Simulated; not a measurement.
A short materials screen. The energy that a pulse needs to warm a small volume, and the thermal time constant, scale with heat capacity per volume.

sapphire serves as the reference. A cube of 50 nm edge is warmed by 50 K from 300 K, with the heat capacity held at its 300 K value. All rows have a gap.

Methods, by column: C_V, highest phonon, zero-point energy, vibrational entropy: PBE, harmonic phonons over the whole zone; volume per atom: PBE, relaxed cell.

Model phases, started by placing the elements on a structure type or from a typed cell, with no claim that they are known: 6H-CdS; 4H-BeO. Runs started from generated or typed cells of the structure named: CsCl. Spin–orbit coupling is left out unless named.

```csv
crystal,C_V at 300 K (J/(K·mol of atoms)),V (Å³/atom),highest phonon (cm⁻¹),zero-point energy (meV/atom),vibrational entropy at 300 K (J/(K·mol of atoms))
CsI (CsCl type),24.8,50.81,79,8,65.5
6H-CdS,23.3,26.03,282,31,37.4
CsCl (CsCl type),24.7,37.21,143,13,55.0
CsBr (CsCl type),24.8,42.29,100,10,61.0
"sapphire (α-Al2O3), reference",16.4,8.76,862,88,11.2
4H-BeO,13.1,7.01,1063,113,7.3
KBr (rock salt),24.6,37.69,151,15,50.0
AgBr (rock salt),24.7,24.91,119,12,56.5
```

The figures follow from the printed values by these rules: share of the Dulong–Petit value = C_V/24.94; C per volume = C_V/(0.6022 V); energy = C per volume × edge³ × ΔT, with 1 nm³ = 10⁻²¹ cm³.

Problem. From the table, find share of 3R, heat capacity per volume and energy for CsCl.

Solution. 
1. share of 3R: 100 × 24.7/24.94 = 99 %
2. heat capacity per volume: 24.7/(0.6022 × 37.21) = 1.102 J/(K·cm³)
3. energy: 1.102 × 50³ × 50 × 10⁻⁶ = 6.9 fJ

Problem. Rank all rows by heat capacity per volume, lowest first.

Solution. The same steps for every row:

| crystal | share of 3R (%) | C per volume (J/(K·cm³)) | energy (fJ) |
|---|---|---|---|
| CsI (CsCl type) | 99 | 0.811 | 5.1 |
| 6H-CdS | 93 | 1.486 | 9.3 |
| CsCl (CsCl type) | 99 | 1.102 | 6.9 |
| CsBr (CsCl type) | 99 | 0.974 | 6.1 |
| sapphire (α-Al2O3), reference | 66 | 3.109 | 19 |
| 4H-BeO | 53 | 3.103 | 19 |
| KBr (rock salt) | 99 | 1.084 | 6.8 |
| AgBr (rock salt) | 99 | 1.647 | 10 |

In order of heat capacity per volume, lowest first: CsI (0.811 ± 0.044), CsBr (0.974 ± 0.052), KBr (1.084 ± 0.058) ≈ CsCl (1.102 ± 0.059), 6H-CdS (1.486 ± 0.080), AgBr (1.647 ± 0.089), 4H-BeO (3.103 ± 0.17) ≈ sapphire (3.109 ± 0.17). The ± follows from allowances picked for this note (C_V 2 %, volume per atom 4 %, 3 % for the model), carried to first order and added in quadrature; ≈ joins neighbours closer than their two ± added in quadrature. On this figure 6 of 7 candidates do clearly better than the reference.

Problem. How does heat capacity per volume vary with volume per atom across these crystals?

Solution. Heat capacity per volume falls with volume per atom in these rows (rank correlation −0.98 over 8 rows). The usual reason: near the classical limit every atom holds 3k_B, so the number of atoms per volume decides.

Constant-volume harmonic values; C_P is higher, by little in stiff crystals and by several percent in soft ones. Where several phases of a formula are at hand, those over 0.1 eV/atom above the lowest were not drawn (by r²SCAN where it compared them, else by the largest value; a layered or molecular lowest phase counts only with a dispersion term); other phases could lie lower still. Rows are perfect crystals in the structures named, stable or not; films, defects and interfaces will differ. Rows were sampled with a lean to familiar crystals, related or not, whatever their agreement with measurement; tables with many equal figures were not kept. Limits of the draw: crystals with a gap; no unfamiliar magnets, and cubic perovskites only if shown or known to be stable. As a rule kept out of such tables: 4f compounds, open-shell compounds run without a Hubbard term, cells found unstable in the tests at hand, cells close to a higher symmetry, and runs set to a pressure or over 12 % in volume from the crystal's fullest run.
